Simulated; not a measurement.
Crystals of one structure type (rock salt) and one family of elements, relaxed and computed with an electronic-structure code at the PBEsol level (PAW); HSE06 gaps on those cells.

```json
[
 {"crystal": "NaI", "gap (eV)": "3.59", "HSE06 gap (eV)": "4.77"},
 {"crystal": "KI", "gap (eV)": "3.87", "HSE06 gap (eV)": "?"},
 {"crystal": "NaBr", "gap (eV)": "4.07", "HSE06 gap (eV)": "5.44"},
 {"crystal": "LiI", "gap (eV)": "4.31", "HSE06 gap (eV)": "5.31"},
 {"crystal": "KBr", "gap (eV)": "4.34", "HSE06 gap (eV)": "5.67"},
 {"crystal": "RbCl", "gap (eV)": "4.90", "HSE06 gap (eV)": "6.36"},
 {"crystal": "LiBr", "gap (eV)": "4.98", "HSE06 gap (eV)": "6.39"}
]
```

Task: Fit a straight line to E_g(HSE06) against E_g and predict the withheld value.

Result: Least squares on the 6 shown rows: E_g(HSE06) = 1.178 × E_g + (0.515), with a scatter of 0.13. For KI this gives 5.07. The run itself gave 5.03, within the scatter.

All cells were relaxed under the symmetry of their starts (and spin orders); stability against distortions was not tested throughout. Spin–orbit coupling is left out wherever it is not named.

Potentials: the later of the program's two PAW sets.
